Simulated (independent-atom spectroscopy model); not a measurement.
# Ion backscattering of LiTi₈O₁₃

Material: LiTi₈O₁₃, density 4.042 g/cm³ (from a DFT-relaxed cell). Calculated for a thin film: kinematic factor at the mean atomic weight, Rutherford cross section in the laboratory frame with L'Ecuyer screening, area = atoms × cross section. Energy loss, isotope splitting and nuclear resonances are left out, resolution is ideal, and atoms about as light as the ion give no peak.

Conditions: 2 MeV ⁴He ions, scattering angle 160°.

```csv
energy (keV),assignment,relative intensity,kinematic factor,cross section (b/sr)
155,Li,0.11,0.0773,0.00575
742,O,19.3,0.3708,0.0780
1445,Ti,100.0,0.7224,0.656
```
